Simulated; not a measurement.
Each is relaxed and computed with PBE in a plane-wave PAW code. Which is the only metal?
A) SiGe, CsCl type
B) Mg2Si, Pn-3m (Mg on 4c, Si on 2a)
C) SiC, wurtzite
D) SiO2, P4_2/nmc (Si on 2a, O on 4d)

A, SiGe, CsCl type. SiGe: metal; SiC: gap 2.31 eV (indirect); Mg2Si: gap 0.31 eV (direct); SiO2: gap 5.04 eV (indirect). Constructed cells (a structure type filled with these elements, in neither database checked): SiGe, CsCl type; Mg2Si, Pn-3m (Mg on 4c, Si on 2a); SiO2, P4_2/nmc (Si on 2a, O on 4d). None of the four is the usual ambient phase (SiC is mostly found as the cubic or longer-period hexagonal polytypes). Unstable at this level: SiGe, CsCl type. All cells were relaxed under the symmetry of their starts (and spin orders); stability against distortions was not tested throughout. Scalar-relativistic: spin–orbit coupling is off unless named, which matters more the heavier the elements.

Potentials: the later of the program's two PAW sets.
